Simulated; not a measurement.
## HgF₂, before and after

A trial structure of HgF₂ was built thus: random cell by space group and Wyckoff sites (R-3m, No. 166). The dimensions are guesses.

start.cif

```cif
data_structure
_symmetry_space_group_name_H-M 'R-3m:H'
_symmetry_Int_Tables_number 166
_cell_length_a 5.6544
_cell_length_b 5.6544
_cell_length_c 5.2616
_cell_angle_alpha 90.000
_cell_angle_beta 90.000
_cell_angle_gamma 120.000
_cell_volume 145.69
loop_
_atom_site_label
_atom_site_type_symbol
_atom_site_symmetry_multiplicity
_atom_site_Wyckoff_symbol
_atom_site_fract_x
_atom_site_fract_y
_atom_site_fract_z
_atom_site_occupancy
Hg1 Hg 3 b 0.00000 0.00000 0.50000 1
F1 F 6 c 0.00000 0.00000 0.87562 1
```

Method: DFT PBE, scalar-relativistic, plane waves, PAW. Cutoff 420 eV, Gaussian smearing, Γ-centred meshes. Cell and atoms relax first on a coarse mesh, the cell is then made exact in the group found at 0.06 to 0.08 Å, and last on a converged mesh; the steps can't lower the symmetry of their start. No spin polarisation.

end.cif

```cif
data_structure
_symmetry_space_group_name_H-M 'R-3m:H'
_symmetry_Int_Tables_number 166
_cell_length_a 4.5810
_cell_length_b 4.5810
_cell_length_c 8.5653
_cell_angle_alpha 90.000
_cell_angle_beta 90.000
_cell_angle_gamma 120.000
_cell_volume 155.67
loop_
_atom_site_label
_atom_site_type_symbol
_atom_site_symmetry_multiplicity
_atom_site_Wyckoff_symbol
_atom_site_fract_x
_atom_site_fract_y
_atom_site_fract_z
_atom_site_occupancy
Hg1 Hg 3 b 0.33333 0.66667 0.16667 1
F1 F 6 c 0.33333 0.66667 0.40690 1
```

The symmetry stays R-3m (No. 166). The volume per atom grows by 6.9 %, from 16.2 to 17.3 Å³. The shortest distance goes from 1.31 Å (F–F) to 2.06 Å (Hg–F). The ratio c/a of the conventional cell changes by a factor of 2.01. The end is written in a standard setting, so origin, axes and order of atoms can differ from the start's.

| Quantity | Value |
| --- | --- |
| Volume per atom | 17.3 Å³ |
| Density | 7.6 g/cm³ |
| Energy over the elements | −1.408 eV/atom |
| Gap on the 6×6×6 mesh of the 3-atom cell | 2.24 eV |

The zero of energy is the elements' standard structures at the same level (F₂ as a molecule); no fitted shifts are applied. The references include crystalline Hg. It lies below the elements, which doesn't yet make it stable against other compounds or structures.

The last run used Gaussian smearing of 0.02 eV. Weakly bound directions are ill-defined at this level, which has no dispersion term. These runs have no spin–orbit coupling, which can matter for Hg. Kohn–Sham gaps at this level usually fall short of measured ones. The missing spin–orbit coupling can work the other way here. A later test with randomly moved atoms came back to the same energy, though modes that don't fit the test's cell weren't probed.

Timing: 3 of the runs behind this (inputs of 3 atoms; 1 unconverged or failed) lasted 5.7 to 14 s of wall time each, on one thread of Intel Xeon Platinum 8488C (Sapphire Rapids). Launch command: `dft run input.yaml --threads 1 --pin off --max-ram 2560MiB --backend cpu --events-out ev --progress --plain --runs-dir out`. The hosts were shared, and the program was a development build.
